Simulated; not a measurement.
A starting guess for VGe:

```xyz
4
Lattice="3.8248 0.0000 0.0000 -1.9124 3.3124 0.0000 0.0000 0.0000 5.3308" Properties=species:S:1:pos:R:3 pbc="T T T"
V      0.0000     0.0000     0.0000
V      0.0000     0.0000     2.6654
Ge     0.0000     2.2082     1.3327
Ge     1.9124     1.1041     3.9981
```
Starting moments (μB, in the order of the atoms V V Ge Ge): 2.0 2.0 0.0 0.0.

Q: What pressure does the unnamed program at the PBE level (PAW) find here?

A: -1.5 GPa.

Q: Cell and atoms are relaxed under the start's symmetry. What changes?

A: The volume shrinks by 13.8 % and the energy changes by -231 meV/atom; space group P6_3/mmc. Structure at the end of this first relaxation, on a coarse k-mesh:
```xyz
4
Lattice="2.9237 0.0000 0.0000 -1.4619 2.5320 0.0000 0.0000 0.0000 7.8651" Properties=species:S:1:pos:R:3 pbc="T T T"
V      0.0000     0.0000     0.0000
V      0.0000     0.0000     3.9326
Ge     0.0000     1.6880     1.9663
Ge     1.4619     0.8440     5.8989
```

The cell is a constructed one: a structure type filled with these elements; neither database checked (COD, Materials Project) lists it. Whether it is the stable phase at ambient conditions was not checked. Symmetry was held in the PBE relaxation; whether a distortion lowers the energy is not shown. The workflow began spin-polarised and lost its moments.

Potentials: the later of the program's two PAW sets.
